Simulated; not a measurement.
RaCl₂ in the fluorite structure

Level of theory: DFT, PBE, scalar-relativistic, no spin polarisation; plane waves to 600 eV with PAW datasets, Γ-centred 8×8×8 mesh, 0.05 eV Gaussian smearing. The datasets are the program's generated set soft_2.

```yaml
crystal:
  lattice:
    - [0.00000, 3.78226, 3.78226]
    - [3.78226, 0.00000, 3.78226]
    - [3.78226, 3.78226, 0.00000]
  atoms:
    - { symbol: Ra, position: [0.00000, 0.00000, 0.00000] }
    - { symbol: Cl, position: [0.25000, 0.25000, 0.25000] }
    - { symbol: Cl, position: [0.75000, 0.75000, 0.75000] }
```

The start was a prototype's sites filled with these elements, not a measured cell.

Cell and atoms are those of this level's equilibrium.

Elastic constants come from the stress of slightly strained cells with relaxed atoms, in GPa, Voigt order xx, yy, zz, yz, xz, xy in the Cartesian frame of the vectors above.

```
45.3 18.0 18.0  0.0  0.0  0.0
18.0 45.3 18.0  0.0  0.0  0.0
18.0 18.0 45.3  0.0  0.0  0.0
 0.0  0.0  0.0  9.2  0.0  0.0
 0.0  0.0  0.0  0.0  9.2  0.0
 0.0  0.0  0.0  0.0  0.0  9.2
```

Task: Work out the Voigt, Reuss and Hill moduli.

Result: Voigt: K = (C11 + C22 + C33 + 2(C12 + C13 + C23))/9 = 27 GPa, G = (C11 + C22 + C33 − C12 − C13 − C23 + 3(C44 + C55 + C66))/15 = 11.0 GPa. Reuss, from the compliances S = C⁻¹: K = 27 GPa, G = 10.6 GPa. Hill means: K = 27 GPa, G = 10.8 GPa.

Task: And Young's modulus, Poisson's ratio, Pugh's ratio and the anisotropy?

Result: E = 9KG/(3K + G) = 29 GPa, ν = (3K − 2G)/(6K + 2G) = 0.32, K/G = 2.51 (over the 1.75 that Pugh's rule, made for metals, takes as the line between brittle and ductile), universal anisotropy index 5G_V/G_R + K_V/K_R − 6 = 0.19. The eigenvalues of C are 9.2, 9.2, 9.2, 27, 27, 81 GPa, all positive.

Task: What sound velocities and Debye temperature follow for a polycrystal?

Result: With a density of 4.556 g/cm³ (mean mass 99.0 u, 36.07 Å³/atom), K = 27.06 and G = 10.76 GPa from the unrounded constants, v_l = √((K + 4G/3)/ρ) = 3010 m/s and v_t = √(G/ρ) = 1540 m/s. The mean [(1/v_l³ + 2/v_t³)/3]^(−1/3) is 1720 m/s, and θ_D = (ħ/k_B)(6π²/V)^(1/3) v_m ≈ 160 K, with V the volume an atom. This is the low-temperature, elastic estimate.

For a cubic crystal three numbers say it all: C11 = 45.3, C12 = 18.0, C44 = 9.2 GPa. K = (C11 + 2C12)/3 = 27.1 GPa. The two shear moduli are C44 and C′ = (C11 − C12)/2 = 13.7 GPa, so Zener's ratio C44/C′ is 0.67: the crystal is stiffest along ⟨100⟩ and softest along ⟨111⟩. The Cauchy pressure C12 − C44 is 8.8 GPa; pair forces would make it zero if every atom sat on a centre of inversion, which isn't so here, so internal relaxation also enters.

The equation of state, an independent route, gives B0 = 27 GPa, against 27 GPa here.

These numbers lack spin–orbit coupling.

Wall-clock times with 3 atoms in the input, where recorded: PBE single point (8 runs), 12 to 61 s each; PBE elastic-constant run, 2.9 min. They ran on 2 threads (processor not recorded). Launch command: `dft run input.yaml --threads 2 --pin off --max-ram 2662MiB --backend cpu --events-out ev --progress --plain --runs-dir out`. The times give a sense of scale, and aren't a controlled comparison. The program was a development build.
